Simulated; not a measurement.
A decomposition energy, worked out: B3C

All numbers below come from DFT PBE, scalar-relativistic, plane waves, PAW. All cells share a 420 eV cutoff and Γ-centred k meshes spaced about 0.3 Å⁻¹ or finer (0.25 for metals, 2π included). No spin polarisation.

The zero of energy is the elements' standard structures at the same level; no fitted shifts are applied.

Temperature and zero-point effects are left out. The reference form of C is held partly by dispersion forces, which this level lacks.

A trial structure of B3C (reached from: a cell proposed by chemical analogy; relaxed: space group R-3m (No. 166), a = 4.073 Å, c = 14.039 Å) has a formation energy of 0.300 eV/atom. It holds B–B units of three or more atoms (shortest 1.77 Å) and C–C pairs (shortest 1.52 Å). At its composition the lowest mixture among the elements and 3 reference phases computed alike (others may be missing) consists of these:

```tsv
phase	source	ΔE_f (eV/atom)
C (solid)	element	0.000
B4C (Cm)	Materials Project	-0.100
```

Question: Write the balanced decomposition and find its energy per atom, per formula unit and per mole of formula units.

Answer: Balancing B and C gives 4 B3C → C + 3 B4C. The left side holds 16 atoms, and the products take 1/16 (C) and 15/16 (B4C) of them. The mixture therefore lies at 1/16 × (0.000) + 15/16 × (-0.100) = -0.094 eV/atom. The reaction energy is -0.094 − (0.300) = -0.394 eV/atom. Times 4 atoms that is -1.576 eV per B3C, and times 96.485 it is -152 kJ per mole of B3C. Decomposition is downhill, so the trial structure is unstable against this mixture.
